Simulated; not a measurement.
Relaxed-ion elastic tensor of TaAl (CsCl type, Pm-3m) in GPa (Voigt order), the unnamed program at the PBEsol level (PAW); density 10.57 g/cm³, 16.33 Å³ per atom.

```
 2.1   242   242   0.0   0.0   0.0
 242   2.1   242   0.0   0.0   0.0
 242   242   2.1   0.0   0.0   0.0
 0.0   0.0   0.0  54.4   0.0   0.0
 0.0   0.0   0.0   0.0  54.4   0.0
 0.0   0.0   0.0   0.0   0.0  54.4
```

Is the crystal mechanically stable?

No: the smallest eigenvalue of C is -239 GPa.

The start of the workflow was typed in or built on a structure type; neither database checked (COD, Materials Project) lists it. Whether it is the stable phase at ambient conditions was not checked. Symmetry was held in the PBEsol relaxation. At this level the phase is mechanically unstable. The run is not spin-polarised. As this level gives no gap, shear constants depend on the k-mesh and smearing (Fermi–Dirac, 0.1 eV here). Scalar-relativistic: spin–orbit coupling is off unless named, which matters more the heavier the elements.

Potentials: the earlier of the program's two PAW sets. The files were generated under PBE; for other functionals the program regenerates the frozen cores, and for LDA and PBEsol the local potential too.
